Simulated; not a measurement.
NaF:
```cif
data_F2Na2
_chemical_formula_sum 'Na2 F2'
_space_group_name_H-M_alt 'P63/mmc'
_space_group_IT_number 194
_space_group_name_Hall '-P 6c 2c'
_cell_length_a 3.89224
_cell_length_b 3.89224
_cell_length_c 4.58455
_cell_angle_alpha 90.000
_cell_angle_beta 90.000
_cell_angle_gamma 120.000
loop_
_atom_site_label
_atom_site_type_symbol
_atom_site_symmetry_multiplicity
_atom_site_Wyckoff_symbol
_atom_site_fract_x
_atom_site_fract_y
_atom_site_fract_z
_atom_site_occupancy
Na1 Na 2 d 0.66667 0.33333 0.25000 1
F1 F 2 c 0.33333 0.66667 0.25000 1
```

Relaxed at zero pressure with the unnamed program at the PBEsol level (PAW).

Q: The volume is raised by 9 % and shape and atoms relax at that volume. What pressure results, and how do the axes share the change?

A: -2.7 GPa; a 3.2 %, b 3.2 %, c 2.3 %; the energy rises by 12 meV/atom.

Q: The gap sampled on the k-mesh is 5.57 eV before. And after?

A: 5.33 eV.

Q: Give the new structure.

A: 
Space group P6₃/mmc (No. 194); a = 4.018 Å, b = 4.018 Å, c = 4.688 Å, α = 90.00°, β = 90.00°, γ = 120.00°

```csv
atom,site,symmetry,x,y,z
Na,2d,-6m2,0.6667,0.3333,0.2500
F,2c,-6m2,0.3333,0.6667,0.2500
```

The phase is kept; no other phase was compared at this pressure.

Space group P6_3/mmc. The start of the workflow was typed in or built on a structure type; neither database checked (COD, Materials Project) lists it. It is not the phase usual at ambient conditions (space group No. 225). The PBEsol relaxation kept the symmetry of its start; phonons on a q-mesh show no instability.

Potentials: the later of the program's two PAW sets.
